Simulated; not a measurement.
MoAs$_{4}$Ge$_{2}$:
```
CELL_PARAMETERS angstrom
      3.68825     0.00000     0.00000
     -1.84413     3.19412     0.00000
      0.00000     0.00000    47.00000
ATOMIC_POSITIONS crystal
  As 0.33333 0.66667 0.39172
  Ge 0.66667 0.33333 0.41677
  As 0.66667 0.33333 0.46881
  Mo 0.00000 0.00000 0.50000
  As 0.66667 0.33333 0.53119
  Ge 0.66667 0.33333 0.58323
  As 0.33333 0.66667 0.60828
```
Free-standing layer in the xy plane with vacuum along z and no interaction between images.

In-plane strain on the PBE-relaxed layer, atoms relaxed; PBE in a plane-wave PAW code. Band edges on the k-mesh, from the upper vacuum level. Strained cells keep their symmetry and size, so buckling under compression is not allowed; words on stability below refer to the unstrained layer.

| strain x / y (%) | ΔE (meV/atom) | tension xx (N/m) | tension yy (N/m) | thickness (Å) | VBM (eV) | CBM (eV) |
|---|---|---|---|---|---|---|
| -2 / -2 | 9.3 | -4.59 | -4.59 | 10.28 | -4.88 | -4.27 |
| -1 / 0 | ? | ? | ? | ? | ? | ? |
| 0 / 0 | 0.0 | 0.00 | 0.00 | 10.18 | -4.97 | -4.50 |
| 1 / 0 | 0.8 | 1.58 | 0.52 | 10.16 | -4.95 | -4.55 |
| 2 / 2 | ? | ? | ? | ? | ? | ? |

**Question.** Some entries are withheld; supply them.

**Answer.** 
- 2 / 2, ΔE (meV/atom): 8.7
- 2 / 2, tension xx (N/m): 3.95
- 2 / 2, tension yy (N/m): 3.95
- 2 / 2, thickness (Å): 10.09
- 2 / 2, VBM (eV): -4.91
- 2 / 2, CBM (eV): -4.70
- -1 / 0, ΔE (meV/atom): 0.9
- -1 / 0, tension xx (N/m): -1.67
- -1 / 0, tension yy (N/m): -0.51
- -1 / 0, thickness (Å): 10.20
- -1 / 0, VBM (eV): -4.99
- -1 / 0, CBM (eV): -4.45

Space group P-6m2 (MA2Z4 (prismatic core, outer Z over the empty site)-type). The layer was typed in or built on a layer type; whether it exists free-standing was not checked. The PBE relaxation kept the symmetry of its start; whether a distortion lowers the energy is not shown. The run is not spin-polarised. Scalar-relativistic: spin–orbit coupling is off unless named, which matters more the heavier the elements.

Potentials: the later of the program's two PAW sets.

Edges and masses are those of Kohn–Sham bands, whose gap is no quasiparticle gap.
